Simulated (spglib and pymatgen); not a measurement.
Space group P2₁/m (No. 11); a = 3.3779 Å, b = 3.3721 Å, c = 5.6069 Å, α = γ = 90.00°, β = 106.10°

| atom | site | symmetry | x | y | z |
|---|---|---|---|---|---|
| Na | 2e | m | 0.3330 | 0.7500 | 0.1816 |
| H | 2e | m | 0.0405 | 0.7500 | 0.5809 |
| O | 2e | m | 0.8538 | 0.2500 | 0.2405 |

Q: Which lines does a powder of this crystal give with Co Kα radiation (λ = 1.79026 Å)?

A: Simulated powder pattern, Co Kα, λ = 1.79026 Å (kinematic, ideal powder, no thermal factors, no anomalous dispersion; the 30 strongest lines at most, above 1 %, up to 2θ = 90°):

| 2θ (°) | d (Å) | I/Imax (%) | hkl |
|---|---|---|---|
| 19.13 | 5.387 | 34 | (001) |
| 36.50 | 2.858 | 2.9 | (011) |
| 38.82 | 2.693 | 65 | (002) |
| 42.12 | 2.491 | 7.2 | (101) |
| 43.23 | 2.430 | 9.0 | (-1 0 2) |
| 45.02 | 2.338 | 100 | (110) |
| 45.37 | 2.321 | 78 | (-1 1 1) |
| 50.34 | 2.105 | 19 | (012) |
| 53.07 | 2.004 | 7.1 | (111) |
| 54.00 | 1.972 | 13 | (-1 1 2) |
| 58.31 | 1.837 | 4.4 | (102) |
| 59.78 | 1.796 | 4.1 | (-1 0 3) |
| 59.80 | 1.796 | 12 | (003) |
| 64.03 | 1.688 | 22 | (-2 0 1) |
| 64.13 | 1.686 | 22 | (020) |
| 66.96 | 1.623 | 2.7 | (200) |
| 67.40 | 1.613 | 28 | (112) |
| 67.60 | 1.609 | 2.3 | (021) |
| 68.75 | 1.585 | 24 | (-1 1 3) |
| 76.44 | 1.447 | 5.5 | (201) |
| 76.53 | 1.445 | 1.2 | (-2 1 2) |
| 77.56 | 1.429 | 13 | (022) |
| 78.49 | 1.415 | 6.9 | (-2 0 3) |
| 79.74 | 1.396 | 2.5 | (121) |
| 80.51 | 1.385 | 3.0 | (-1 2 2) |
| 84.63 | 1.330 | 3.1 | (211) |
| 86.64 | 1.305 | 3.8 | (-2 1 3) |
| 86.71 | 1.304 | 1.5 | (113) |

Coordinates from mp-23940 of the Materials Project (computed, not measured). By spglib and pymatgen, symprec 0.01 Å.
